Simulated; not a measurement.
Polymorphs of ZnO, each relaxed with the unnamed program at the LDA level (PAW):

A: P6_3mc
a = 3.1803 Å, b = 3.1803 Å, c = 10.3403 Å, α = 90.00°, β = 90.00°, γ = 120.00°

```tsv
atom	site	symmetry	x	y	z
Zn	2a	3m.	0.0000	0.0000	0.0006
Zn	2b	3m.	0.3333	0.6667	0.2505
O	2a	3m.	0.0000	0.0000	0.3122
O	2b	3m.	0.3333	0.6667	0.0624
```

B: P4/nmm
a = b = 3.911 Å, c = 3.415 Å, α = β = γ = 90.00°

```json
[
 {"atom": "Zn", "site": "2c", "symmetry": "4mm", "x": "0.5000", "y": "0.0000", "z": "0.0615"},
 {"atom": "O", "site": "2a", "symmetry": "-4m2", "x": "0.0000", "y": "0.0000", "z": "0.0000"}
]
```

Problem. Rank these by energy per atom at 0 K (lowest first), as LDA gives it.

Solution. A (+0 meV/atom), B (+455 meV/atom)

Problem. Give each one's gap.

Solution. A 0.75 eV; B no gap.

Constructed cells (a structure type filled with these elements, in neither database checked): B. Built on a structure type that need not be the filed one of that space group: A. Not the usual ambient phase: A; B. Weakly bound layers, chains or molecules computed without a dispersion correction, so cells and soft constants are ill determined: B. Unstable at this level: B. All cells were relaxed under the symmetry of their starts (and spin orders); stability against distortions was not tested throughout.

Energies hold the estimated change up to a 700 eV cutoff; steps of a few meV lie near the error of the meshes.

Potentials: the later of the program's two PAW sets.
